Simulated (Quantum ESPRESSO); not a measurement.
```cif
data_O16Si8
_chemical_formula_sum 'O16 Si8'
_space_group_name_H-M_alt 'C2/c'
_space_group_IT_number 15
_space_group_name_Hall '-C 2yc'
_cell_length_a 10.91942
_cell_length_b 8.43891
_cell_length_c 5.08492
_cell_angle_alpha 90.000
_cell_angle_beta 113.841
_cell_angle_gamma 90.000
loop_
_space_group_symop_operation_xyz
  'x, y, z'
  '-x, -y, -z'
  '-x, y, -z+1/2'
  'x, -y, z+1/2'
  'x+1/2, y+1/2, z'
  '-x+1/2, -y+1/2, -z'
  '-x+1/2, y+1/2, -z+1/2'
  'x+1/2, -y+1/2, z+1/2'
loop_
_atom_site_label
_atom_site_type_symbol
_atom_site_symmetry_multiplicity
_atom_site_Wyckoff_symbol
_atom_site_fract_x
_atom_site_fract_y
_atom_site_fract_z
_atom_site_occupancy
O1 O 8 f 0.18245 0.03822 0.59153 1
O2 O 4 e 0.00000 0.16058 0.75000 1
O3 O 4 c 0.25000 0.25000 0.00000 1
Si1 Si 8 f 0.34614 0.39710 0.14030 1
```
(The calculation used a cell of 12 atoms; values per cell refer to that cell.)

The geometry is that of Materials Project entry mp-562490, symmetrised and not relaxed again.

Task: What does PBEsol (pw.x of Quantum ESPRESSO, ONCV potentials, without SOC) give for the electronic structure near the Fermi level?

Result: The PBEsol gap is indirect, 5.79 eV, from X to Γ; the smallest direct gap is 5.89 eV. Another valence extremum on the path lies within 0.02 eV, too close to call. 

This is not the ordinary phase of the substance.
